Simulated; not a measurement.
## GaNi$_{3}$N, first-principles data

GaNi₃N:
```cif
data_GaNNi3
_chemical_formula_sum 'Ga1 N1 Ni3'
_space_group_name_H-M_alt 'Pm-3m'
_space_group_IT_number 221
_space_group_name_Hall '-P 4 2 3'
_cell_length_a 3.73031
_cell_length_b 3.73031
_cell_length_c 3.73031
_cell_angle_alpha 90.000
_cell_angle_beta 90.000
_cell_angle_gamma 90.000
loop_
_atom_site_label
_atom_site_type_symbol
_atom_site_symmetry_multiplicity
_atom_site_Wyckoff_symbol
_atom_site_fract_x
_atom_site_fract_y
_atom_site_fract_z
_atom_site_occupancy
Ga1 Ga 1 a 0.00000 0.00000 0.00000 1
N1 N 1 b 0.50000 0.50000 0.50000 1
Ni1 Ni 3 c 0.00000 0.50000 0.50000 1
```

Space group Pm-3m (No. 221), anti-perovskite; conventional cell a = b = c = 3.730 Å, α = β = γ = 90.00°.

Method: the unnamed program at the PBEsol level (PAW). The cell and atoms are relaxed at this level. Other levels are named where they apply.

### Cell and energy

```
Property                                                      Result
-----------------------------------------------------  -------------
Volume per atom                                             10.38 Å³
Density                                                   8.31 g/cm³
Formation energy from the elements (no fitted shifts)  -0.21 eV/atom
```

### Electronic structure

```
Property                                                                     Value
------------------------------------  --------------------------------------------
Electronic character                                             metallic (no gap)
Density of states at the Fermi level  0.34 states/eV per atom (mean over ±0.08 eV)
Gap with spin–orbit coupling                                       none (metallic)
```

### Magnetism

```
Property                                           Value
--------------  ----------------------------------------
Magnetic order  non-magnetic (starting moments vanished)
```

### Mechanics

```
Item                                                                          Result
--------------------------------------------  --------------------------------------
Bulk modulus (Birch–Murnaghan fit)                                           221 GPa
Pressure derivative B′                                                           4.7
Elastic constants (relaxed ions, GPa)               C11 = 367, C12 = 147, C44 = 50.9
Mechanical stability                          stable (all eigenvalues of C positive)
Hill bulk and shear moduli                                          220 and 69.8 GPa
Young's modulus                                                              189 GPa
Poisson's ratio                                                                 0.36
Debye temperature from the elastic constants                                   445 K
```

### Phonons

```
Quantity                                                 Value
-----------------------------  -------------------------------
Highest zone-centre frequency                         613 cm⁻¹
Zone-centre stability          unstable, softest mode 35i cm⁻¹
```

The cell is a constructed one: a structure type filled with these elements; neither database checked (COD, Materials Project) lists it. Whether it is the stable phase at ambient conditions was not checked. Symmetry was held in the PBEsol relaxation; phonons show weakly imaginary modes. The workflow began spin-polarised and lost its moments. As this level gives no gap, shear constants depend on the k-mesh and smearing (Fermi–Dirac, 0.1 eV here). As this level gives no gap, phonon frequencies hold no LO–TO term and depend on the k-mesh and smearing (Fermi–Dirac, 0.1 eV here). The references are the lowest solids computed at this level, not always the standard phases (solids in place of the gases). Spin–orbit coupling is left out wherever it is not named.

Potentials: the earlier of the program's two PAW sets. The files were generated under PBE; for other functionals the program regenerates the frozen cores, and for LDA and PBEsol the local potential too.
